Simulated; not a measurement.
Cs₂NaBiF₆ in space group Fm-3m (No. 225; Cs on 8c, Na on 4b, Bi on 4a, F on 24e) under volume change, DFT-LDA with PAW potentials, atoms relaxed in a fixed cubic cell at each volume.

```
V (Å³/atom)  E − E(relaxed) (meV/atom)  P (GPa)  gap on the k-mesh (eV)
-----------  -------------------------  -------  ----------------------
16.188                            24.8     5.52                    4.87
16.721                             ___      ___                     ___
17.255                             ___      ___                     ___
17.789                             0.0    -0.01                    4.91
18.322                             2.1    -1.21                    4.92
18.856                             7.9    -2.20                    4.92
19.390                            16.6    -3.00                    4.91
```

Problem. Complete the blanks.

Solution. 
- 17.255, E − E(relaxed) (meV/atom): 2.4
- 17.255, P (GPa): 1.49
- 17.255, gap on the k-mesh (eV): 4.90
- 16.721, E − E(relaxed) (meV/atom): 10.3
- 16.721, P (GPa): 3.29
- 16.721, gap on the k-mesh (eV): 4.88

Problem. What does a third-order Birch–Murnaghan fit give for V₀, B₀ and B′?

Solution. V₀ = 17.79 Å³/atom, B₀ = 44.6 GPa, B′ = 5.7.

The workflow started from a Materials Project entry (that database holds measured and hypothetical structures alike); the Crystallography Open Database files this formula in space group No. 225, but the cells were not matched. Its standing as an ambient phase is unchecked. The cell was relaxed with LDA under the symmetry of its start; of distortions, only those at the zone centre were tested. Spin–orbit coupling is left out wherever it is not named.

Potentials: the later of the program's two PAW sets.
